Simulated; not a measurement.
Relaxed-ion elastic tensor of SnTe in space group R3m (No. 160; Sn on 3a, Te on 3a) in GPa (Voigt order), r²SCAN in a plane-wave PAW code; density 6.21 g/cm³, 32.95 Å³ per atom.

```
 73.7   16.5   20.3  -15.2    0.0    0.0
 16.5   73.7   20.3   15.2    0.0    0.0
 20.3   20.3   34.0    0.0    0.0    0.0
-15.2   15.2    0.0   24.5    0.0    0.0
  0.0    0.0    0.0    0.0   24.5  -15.2
  0.0    0.0    0.0    0.0  -15.2   28.6
```

Problem. Is the crystal mechanically stable?

Solution. Yes: the smallest eigenvalue of C is 11.2 GPa.

Problem. Work out the Voigt, Reuss and Hill averages.

Solution. K_V = 32.8, K_R = 29.1, K_H = 31.0; G_V = 23.8, G_R = 15.9, G_H = 19.9 GPa.

Problem. Give Young's modulus, Poisson's ratio, Pugh's ratio and the universal anisotropy index.

Solution. E = 9KG/(3K + G) = 49.1 GPa; ν = 0.24; K/G = 1.56 (brittle by the Pugh limit of 1.75); A_U = 5G_V/G_R + K_V/K_R − 6 = 2.61.

Problem. Estimate the sound speeds and the Debye temperature.

Solution. v_l = √((K + 4G/3)/ρ) = 3040 m/s, v_t = √(G/ρ) = 1790 m/s, mean 1980 m/s; Θ = (h/k)(3n/4πV)^(1/3) v_m = 184 K.

Problem. Solve the Christoffel equation for the three sound speeds along x, y, z.

Solution. Eigenvalues of C_ijkl n_j n_l equal ρv² (piezoelectric stiffening left out). In km/s, slowest first: x 1.34, 2.60, 3.44; y 1.80, 2.15, 3.55; z 1.99, 1.99, 2.34.

Problem. How much does each axis shrink under pressure?

Solution. Linear compressibilities β_i = Σ_j S_ij (j = 1 to 3): x 6.1, y 6.1, z 22 per TPa.

A made-up cell: these elements were put on the sites of a structure type; neither database checked (COD, Materials Project) lists it. It is not the phase usual at ambient conditions (space group No. 225). Symmetry was held in the r²SCAN relaxation; of distortions, only those at the zone centre were tested. Spin–orbit coupling is left out wherever it is not named.

Potentials: the later of the program's two PAW sets.
